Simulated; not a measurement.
# Formation energy of AcSe (PtS-type structure)

Method: PBE, scalar-relativistic; no spin polarisation; PAW, 600 eV, Γ-centred 8×8×4 mesh, 0.05 eV Gaussian smearing. The datasets are the program's generated set soft_2.

The cell came from substitution into a structure type; whether the compound takes it is for experiment to say.

The structure is tetragonal, space group P4_2/mmc (No. 131). Conventional cell: a = 4.663 Å, b = 4.663 Å, c = 7.963 Å, α = 90.00°, β = 90.00°, γ = 90.00°. Ac (site symmetry mmm) has 4 Se at 3.07 Å as nearest neighbours. Se (site symmetry -4m2) has 4 Ac at 3.07 Å as nearest neighbours. (Shells end 15 % past the nearest neighbour.)

The elements were computed in their standard states with the same datasets, cutoff and functional (metals past bismuth relaxed, though not below 94.5 % of their measured volumes, the rest of the way estimated from pressure and bulk modulus). Absolute energies hang on the potentials; compare differences alone.

Energy of the relaxed cell (4 atoms, smearing extrapolated to zero): -43013.106 eV. Elements, in eV/atom: Ac -16034.583, Se -5469.080.

**Question.** What is the formation energy?

**Answer.** [-43013.106 − (2 × -16034.583 + 2 × -5469.080)] / 4 = -1.45 eV/atom, or -139 kJ per mole of atoms.

The value is for 0 K, without zero-point energy. Uncorrected semilocal values for oxides, chalcogenides and halides often miss by tenths of an eV an atom. A negative value shows stability against the elements alone, not against other compounds or structures.

A formal count (Ac³⁺, Se²⁻) leaves 1 electron a formula unit beyond the anions' closed shells. It goes into the bands above the anion p states, which fits the metal found.

These numbers lack spin–orbit coupling.

Wall time of the runs with 4 atoms in the input, where recorded: PBE fixed-volume relaxation (7 runs), 42 to 64 s each; PBE single point, 96 s. They ran on 2 threads of Arm Neoverse V2. Launch command: `dft run input.yaml --threads 2 --pin off --max-ram 3072MiB --backend cpu --events-out ev --progress --plain --runs-dir out`. This isn't a like-for-like benchmark. The hosts were shared with other jobs. The program was a development build.
